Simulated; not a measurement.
TiHg:
```
CELL_PARAMETERS angstrom
      3.01439     0.00000     0.00000
      0.00000     3.01439     0.00000
      0.00000     0.00000     8.18339
ATOMIC_POSITIONS crystal
  Ti 0.50000 0.50000 0.00000
  Hg 0.00000 0.00000 0.75000
  Ti 0.50000 0.50000 0.50000
  Hg 0.00000 0.00000 0.25000
```
The run started spin-polarised and ended antiferromagnetic, with the Ti moments alternating from layer to layer along c.

Relaxed with r²SCAN. Special points in fractions of this cell's reciprocal vectors: Γ (0.000, 0.000, 0.000); X (0.000, 0.500, 0.000); M (0.500, 0.500, 0.000); Z (0.000, 0.000, 0.500); R (0.000, 0.500, 0.500); A (0.500, 0.500, 0.500).

### Question
List the band energies nearest the Fermi level at these points for DFT-r²SCAN with PAW potentials.

### Answer
In eV from the Fermi level; about four levels below and three above (degenerate sets whole), none deeper than 8.9 eV; points with the same levels are listed once.

| k | below | above |
|---|---|---|
| Γ ↑ | -6.88 -5.09 -1.91 -0.54 | 0.61 0.96 1.14 |
| X ↑ | -1.81 -1.29 -1.14 -1.14 | 0.67 1.22 1.60 |
| M ↑ | -2.30 -2.20 -1.76 -1.76 | 0.16 0.16 1.00 |
| Z ↑ | -6.90 -6.90 -2.92 -2.27 -1.90 | 0.36 0.60 1.32 1.32 |
| R ↑ | -2.83 -1.19 -1.14 -1.02 | 0.77 1.32 1.61 |
| A ↑ | -1.26 -1.26 -0.98 -0.98 | 1.01 2.09 2.32 |

Space group P4/mmm. The workflow started from a Materials Project entry (that database holds measured and hypothetical structures alike); the Crystallography Open Database files this formula in space group No. 123, but the cells were not matched. Whether it is the stable phase at ambient conditions was not checked. The r²SCAN relaxation kept the symmetry of its start, as lowered by the spin order; whether a distortion lowers the energy is not shown. The final state is antiferromagnetic, chosen from 4 collinear starts compared on coarse meshes (ties went to the first, and starts can fall back to one state), not a proven ground state. Other orbital occupations within this spin state were not tried. Point labels and valley counts follow the cell and symmetry of the run, lower than the named group. Scalar-relativistic: spin–orbit coupling is off unless named, which matters more the heavier the elements.

Potentials: the later of the program's two PAW sets.
